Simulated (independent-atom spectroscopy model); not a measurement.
BaSrMgWO₆: electron backscattering and penetration

Material: BaSrMgWO₆, density 6.527 g/cm³ (from a DFT-relaxed cell). Simulated by single-scattering Monte Carlo in a thick homogeneous target (6000 tracks per energy, so values carry statistical noise): Dirac partial-wave elastic cross sections of free atoms and continuous slowing down by the Joy-Luo formula, without straggling or secondary electrons. Tracks are followed down to 3 % of the beam energy or 100 eV, whichever is larger.

Input settings:

```yaml
task: "sem"
elements: ["Ba", "Sr", "Mg", "W", "O"]
counts: [1, 1, 1, 1, 6]
density: 6.527   # g/cm^3
beam_energy: [5, 10, 25]   # keV
tilt: 0   # deg
```

Beam tilt 0° from the normal.

```tsv
beam (keV)	backscatter coefficient	mean exit energy / beam energy	depth holding 99 % of tracks (nm)	median deposition depth (nm)	radius holding 90 % of exits (nm)
5	0.34	0.70	160	51	84
10	0.35	0.71	480	150	250
25	0.36	0.72	2100	630	1100
```

Run: 1.1 s of CPU time on 1 thread of Intel(R) Xeon(R) Processor @ 2.60GHz (shared host), peak memory 0.87 GiB.
